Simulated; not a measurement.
With the unnamed program at the r²SCAN level (PAW), SnSe in the rock salt structure (Fm-3m) relaxes to a = 6.015 Å. Se has 6 nearest neighbours from 3.01 Å (octahedral); Sn has 6 nearest neighbours from 3.01 Å (octahedral). Against the elements it lies at -0.41 eV/atom, with no fitted shifts.

Electronic character: no gap, with almost no states at the Fermi level (zero-gap or semimetallic).

An equation-of-state fit gives a bulk modulus of 529 kbar. The relaxed-ion elastic constants in GPa are C11 = 136, C12 = 11.9, C44 = 18.1. The elastic constants imply a Debye temperature near 247 K.

A made-up cell: these elements were put on the sites of a structure type; the Crystallography Open Database files this formula in space group No. 225, but the cells were not matched. It is not the phase usual at ambient conditions (space group No. 62). The cell was relaxed with r²SCAN under the symmetry of its start; its stability against distortions is not shown here. As this level gives no gap, shear constants depend on the k-mesh and smearing (Fermi–Dirac, 0.1 eV here). The references are the lowest solids computed at this level, not always the standard phases. Scalar-relativistic: spin–orbit coupling is off unless named, which matters more the heavier the elements.

Potentials: the later of the program's two PAW sets.
